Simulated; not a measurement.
WF6 on a (111) slab of Ge (Fd-3m (No. 227)), 4 planes, outer planes Ge (top) and Ge (bottom), its top face closed with H, its bottom face closed with H, 1 a cell of 56.3 Å², relaxed and still whole (its atoms last):

```
CELL_PARAMETERS angstrom
8.06015 0.00000 0.00000
-4.03007 6.98029 0.00000
0.00000 0.00000 28.87318
ATOMIC_POSITIONS crystal
Ge 0.66667 0.33333 0.33006
Ge 0.66667 0.83333 0.33006
Ge 0.16667 0.33333 0.33006
Ge 0.16667 0.83333 0.33006
Ge 0.50000 0.50000 0.35856
Ge 0.50000 0.00000 0.35856
Ge 0.00000 0.50000 0.35856
Ge 0.00000 0.00000 0.35856
Ge 0.00005 0.50005 0.44310
Ge 0.00008 0.99991 0.44312
Ge 0.50002 0.49997 0.44391
Ge 0.49995 0.99994 0.44310
Ge 0.83468 0.66726 0.47079
Ge 0.83336 0.16663 0.47069
Ge 0.33267 0.66732 0.47076
Ge 0.33273 0.16532 0.47079
H 0.66626 0.33374 0.27622
H 0.66631 0.83255 0.27622
H 0.16746 0.33369 0.27622
H 0.16667 0.83333 0.27622
H 0.84303 0.67116 0.52440
H 0.83338 0.16661 0.52446
H 0.32844 0.67151 0.52437
H 0.32881 0.15697 0.52440
W 0.49960 0.50048 0.62733
F 0.49927 0.50089 0.69157
F 0.49996 0.50005 0.56245
F 0.24313 0.43530 0.62621
F 0.75613 0.56582 0.62644
F 0.42670 0.24193 0.62645
F 0.57236 0.75899 0.62620
```

These are results of DFT PBE+D3(BJ), scalar-relativistic, plane waves, PAW, not measurements. Plane waves to 420 eV, a k mesh through Γ of 3×3×1 on the computed 31-atom cell and Gaussian smearing (0.10 eV); no spin polarisation. The cell repeats along c with a dipole correction in the vacuum.

It binds with 0.27 eV a molecule against the clean slab and the free molecule (no zero-point or thermal terms); its shortest contact is F–H 2.63 Å. Take first-order desorption with no barrier to adsorption, no reaction on the face and an assumed prefactor of 10^13 s⁻¹.

(1) How long does a molecule stay at 400 K?

(2) Where does its peak lie in a desorption experiment heated at 2 K/s?

(3) Is this physisorption or chemisorption?

## Answers

(1) τ = ν⁻¹·exp(E/k_BT) with k_BT = 0.0345 eV: E/k_BT = 7.8, so τ ≈ 3×10^-10 s. At about one hit a site a second (10⁻⁶ mbar) the coverage is near τ × 1 s⁻¹, so a layer needs more than atmospheric pressure.

(2) The peak obeys E/(k_B·T_p²) = (ν/β)·exp(−E/k_BT_p). Solving gives T_p ≈ 103 K (E/k_BT_p = 30.5). An error of 0.1 eV in E moves it by about 38 K, and larger molecules have larger prefactors, which lowers it.

This is physisorption.

Wall time of the runs, where recorded: PBE+D3(BJ) cell relaxation (2 atoms), 4.9 s; PBE+D3(BJ) single point (3 runs, 7 to 31 atoms), 8.1 to 49 s each; PBE+D3(BJ) relaxation (4 runs, 7 to 31 atoms), 14 s to 3.4 min each. They ran on 4 threads of various Arm Neoverse and Intel Xeon processors. Launch command of the longest: `dft run input.yaml --threads 4 --pin off --max-ram 10240MiB --backend cpu --events-out ev --progress --plain --runs-dir out`. The times give a sense of scale, and aren't a controlled comparison. The hosts were shared with other jobs. The program was a development build.
